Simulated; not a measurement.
**Notes on CaCuSn**

```
CELL_PARAMETERS angstrom
4.51958 0.00000 0.00000
0.00000 4.51958 0.00000
0.00000 0.00000 7.55847
ATOMIC_POSITIONS crystal
Sn 0.25000 0.25000 0.72850
Sn 0.75000 0.75000 0.27150
Cu 0.75000 0.25000 0.50000
Cu 0.25000 0.75000 0.50000
Ca 0.25000 0.25000 0.16780
Ca 0.75000 0.75000 0.83220
```

Method: PBE, no spin polarisation; PAW, plane waves to 420 eV, 8×8×5 Γ-centred mesh, fermi-dirac occupations (width 0.1 eV), atoms fixed.

(1) Describe some of the short contacts.

(2) Is the cell too large or too small?

(3) Where is the largest force?

(4) What happens at the Fermi level?

Origin: a known structure type with other elements, at an estimated volume, so it need not be a known compound.

Results:

(1) Sn–Cu at 2.84 Å: least valence density 0.23 e/Å³ and ELF 0.36 there. Cu–Cu at 3.20 Å: least valence density 0.12 e/Å³ and ELF 0.23 there. Sn–Ca at 3.29 Å: least valence density 0.10 e/Å³ and ELF 0.09 there. These are pseudo-fields; inside the PAW spheres they differ from the all-electron ones.

(2) The pressure is -4.5 GPa (compression positive), so with the atoms held at these fractions the cell would first shrink; the forces are large, so a full relaxation may end otherwise. The principal stresses -5.5, -4.0, -4.0 GPa differ, so its shape would change too.

(3) The largest is on Sn2 (and as large on other atoms): 0.90 eV/Å, components (0.00, 0.00, 0.90). It makes 53° with the line to a nearest neighbour, Cu3 at 2.84 Å.

(4) It is a metal, with about 3.6 states/eV a cell as the mean within 0.25 eV of the Fermi level, mostly Sn p (68 %).

Run time: the run behind this (6 atoms in its input) needed 75 s of wall time on one thread (processor not recorded). The program was a development build.
